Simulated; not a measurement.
Space group P6₄22 (No. 181); a = b = 3.0657 Å, c = 7.0311 Å, α = β = 90.00°, γ = 120.00°

| atom | site | symmetry | x | y | z |
|---|---|---|---|---|---|
| Si | 3c | 222 | 0.5000 | 0.0000 | 0.0000 |
| C | 3d | 222 | 0.5000 | 0.0000 | 0.5000 |

Task: Describe the stacking of atomic layers parallel to (001) and the surface mesh of an ideal cut.

Result: Surface mesh 3.066 Å × 3.066 Å, angle 120.0°, area 8.14 Å². The stacking repeats (up to a lateral shift) every 7.031 Å. Layers (atoms within 0.1 Å grouped), per mesh:

```csv
layer,height (Å),atoms,gap to next (Å)
1,0.00,Si,1.17
2,1.17,C,1.17
3,2.34,Si,1.17
4,3.52,C,1.17
5,4.69,Si,1.17
6,5.86,C,1.17
```

The structure was relaxed: PBEsol, not spin-polarised, no dispersion term. These elements were put into this structure type; it need not be a real phase. Analysis: spglib and pymatgen, 0.01 Å.
